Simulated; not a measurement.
CaCl2:
```
CaCl2
1.0
    6.45718     0.00000     0.00000
    0.00000     6.45718     0.00000
    0.00000     0.00000     4.19544
Ca Cl
2 4
Direct
  0.50000   0.50000   0.50000
  0.00000   0.00000   0.00000
  0.69626   0.69626   0.00000
  0.30374   0.30374   0.00000
  0.80374   0.19626   0.50000
  0.19626   0.80374   0.50000
```

This is the PBE-relaxed structure.

Q: All from the unnamed program at the PBE level (PAW), unless another level is named. Give the formation energy from the elements (no fitted shifts).

A: -2.41 eV/atom.

Q: And the hole effective mass?

A: 2.1, 2.1, 2.6 mₑ (principal values).

Q: Next, the weight of the valence-edge state by species (Voronoi cells)?

A: Cl 99 %.

Q: Next, the weight of the conduction-edge state by species (Voronoi cells)?

A: Ca 66 %, Cl 34 %.

Q: Give the valence-band maximum.

A: at Γ.

Space group P4_2/mnm (rutile). The first step of the workflow began from a Materials Project structure, measured or hypothetical; the Crystallography Open Database copy checked does not list it. COD files the formula under space group No. 58, so this cell is another polymorph or a model. Whether it is the stable phase at ambient conditions was not checked. Symmetry was held in the PBE relaxation; its stability against distortions is not shown here. The references are the lowest solids computed at this level, not always the standard phases (solids in place of the gases).

Potentials: the later of the program's two PAW sets.

Edges and masses are those of Kohn–Sham bands, whose gap is no quasiparticle gap.
